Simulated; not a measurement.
AlPd:
```yaml
crystal:
  lattice:
    - [3.07563, 0.00000, 0.00000]
    - [0.00000, 3.07563, 0.00000]
    - [0.00000, 0.00000, 3.07563]
  atoms:
    - { symbol: Pd, position: [0.00000, 0.00000, 0.00000] }
    - { symbol: Al, position: [0.50000, 0.50000, 0.50000] }
```

Relaxed with PBE. Special points in fractions of this cell's reciprocal vectors: Γ (0.000, 0.000, 0.000); X (0.000, 0.500, 0.000); M (0.500, 0.500, 0.000); R (0.500, 0.500, 0.500).

Task: List the band energies nearest the Fermi level at these points for DFT-PBE with PAW potentials.

Result: In eV from the Fermi level; about four levels below and three above (degenerate sets whole), none deeper than 8.9 eV; points with the same levels are listed once.

```csv
k,below,above
Γ,-5.02 -5.02 -2.75 -2.75 -2.75,4.46 4.46 4.46
X,-3.80 -3.80 -2.61 -1.05,6.70 9.22 9.22
M,-3.54 -3.54 -2.61 -2.61 -1.85,2.09 2.51 9.09
R,-5.79 -5.79 -5.79 -1.80 -1.80,1.15 2.40 2.40 2.40
```

Space group Pm-3m (CsCl type). The start of the workflow was typed in or built on a structure type; the Crystallography Open Database copy checked does not list it. Whether it is the stable phase at ambient conditions was not checked. Symmetry was held in the PBE relaxation; whether a distortion lowers the energy is not shown. The run is not spin-polarised. Spin–orbit coupling is left out wherever it is not named.

Potentials: the earlier of the program's two PAW sets.
